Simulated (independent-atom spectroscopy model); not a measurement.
**X-ray fluorescence of Mg₂FeWO₆**

Material: Mg₂FeWO₆, density 5.723 g/cm³ (from a DFT-relaxed cell). Calculated with the Sherman equation for a thick sample under monochromatic light: primary fluorescence only, ideal detector. Only a fixed set of main lines is modelled (Kα, Kβ; from Sc Lℓ, Lη, Lα, Lβ1-4,6,15, Lγ1-3; from Gd Mα and Mβ, which are rough), and Siegbahn partners within 80 eV are merged at their weighted mean. Lines under 1 keV or 0.3 % are left out.

Conditions: 8.048 keV photons, incidence 45°, take-off 45° from the surface.

| energy (keV) | assignment | relative intensity | depth (μm) |
| --- | --- | --- | --- |
| 1.773 | W Mα1,2 | 1.2 | 0.78 |
| 1.834 | W Mβ | 0.34 | 0.68 |
| 6.400 | Fe Kα1,2 | 100.0 | 4.1 |
| 7.058 | Fe Kβ1,3 | 15.4 | 4.7 |

The depth is the 1/e sampling depth of each line in this geometry.

Question: How do the shares of the listed intensity compare with the atomic fractions?

Answer: Fe: 98.7 % of the intensity, 10.0 % of the atoms; W: 1.3 % of the intensity, 10.0 % of the atoms. Excitation, fluorescence yield and absorption in the matrix differ from line to line. No peak is listed for Mg, O (not excited, outside the range or under the cut).
